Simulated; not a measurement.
AlN (rock salt), relaxed and computed with several functionals (plane waves, PAW). Much of their spread follows the volume that each gives.

```csv
functional,V (Å³/atom),B₀ by P(V) fit (GPa)
PBEsol,8.27,?
HSE06,8.18,280
PBE,8.43,251
r²SCAN,8.23,276
```

Question: Fit a straight line to ln B₀ against ln V and predict the withheld value.

Answer: Least squares on the 3 shown rows: ln B₀ = -3.72 × ln V + (13.457), with a scatter below 1 %. For PBEsol this gives 270. The run itself gave 263, outside the scatter: the line misses something about this case.

Not the usual ambient phase: AlN, rock salt. All cells were relaxed under the symmetry of their starts (and spin orders); stability against distortions was not tested throughout.

Potentials: the later of the program's two PAW sets.

The program is a plane-wave DFT code.
